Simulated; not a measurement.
Na$_{3}$SbSe$_{4}$ in space group I-43m (No. 217; Na on 6b, Sb on 2a, Se on 8c) under volume change, DFT-LDA with PAW potentials, shape and atoms relaxed at each volume.

```csv
V (Å³/atom),E − E(relaxed) (meV/atom),P (GPa),gap on the k-mesh (eV)
21.861,?,?,?
22.582,8.0,1.92,0.67
23.302,1.9,0.87,0.71
24.023,0.0,0.00,0.76
24.744,?,?,?
25.464,6.3,-1.32,0.85
26.185,13.4,-1.84,0.90
```

Task: Some entries are withheld; supply them.

Result: 
- 24.744, E − E(relaxed) (meV/atom): 1.7
- 24.744, P (GPa): -0.72
- 24.744, gap on the k-mesh (eV): 0.81
- 21.861, E − E(relaxed) (meV/atom): 19.3
- 21.861, P (GPa): 3.19
- 21.861, gap on the k-mesh (eV): 0.63

Task: What does a third-order Birch–Murnaghan fit give for V₀, B₀ and B′?

Result: V₀ = 24.02 Å³/atom, B₀ = 26.5 GPa, B′ = 5.1.

Task: How does the gap respond to pressure near equilibrium?

Result: dE_g/d ln V ≈ 1.5 eV, so dE_g/dP = −(dE_g/d ln V)/B₀ ≈ -57 meV/GPa (for the gap sampled on this mesh).

The workflow started from a Materials Project entry (that database holds measured and hypothetical structures alike); the Crystallography Open Database files this formula in space group No. 217, but the cells were not matched. Whether it is the stable phase at ambient conditions was not checked. The cell was relaxed with LDA under the symmetry of its start; of distortions, only those at the zone centre were tested. Spin–orbit coupling is left out wherever it is not named.

Potentials: the later of the program's two PAW sets.
